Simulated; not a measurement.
Consider the following.

TiSi:
```cif
data_SiTi
_chemical_formula_sum 'Ti1 Si1'
_space_group_name_H-M_alt 'Pm-3m'
_space_group_IT_number 221
_space_group_name_Hall '-P 4 2 3'
_cell_length_a 3.11321
_cell_length_b 3.11321
_cell_length_c 3.11321
_cell_angle_alpha 90.000
_cell_angle_beta 90.000
_cell_angle_gamma 90.000
loop_
_atom_site_label
_atom_site_type_symbol
_atom_site_symmetry_multiplicity
_atom_site_Wyckoff_symbol
_atom_site_fract_x
_atom_site_fract_y
_atom_site_fract_z
_atom_site_occupancy
Ti1 Ti 1 a 0.00000 0.00000 0.00000 1
Si1 Si 1 b 0.50000 0.50000 0.50000 1
```

This is the PBE-relaxed structure.

All from PBE in a plane-wave PAW code, unless another level is named. Estimate the electronic character.

metallic (no gap).

What about the density of states at the Fermi level?

1.5 states/eV per atom (mean over ±0.08 eV).

Predict the formation energy from the elements (no fitted shifts).

-0.27 eV/atom.

A made-up cell: these elements were put on the sites of a structure type; neither database checked (COD, Materials Project) lists it. COD files the formula under space group No. 25, so this cell is another polymorph or a model. Whether it is the stable phase at ambient conditions was not checked. The cell was relaxed with PBE under the symmetry of its start; its stability against distortions is not shown here. No spin polarisation was allowed. The references are the lowest solids computed at this level, not always the standard phases.

Potentials: the later of the program's two PAW sets.
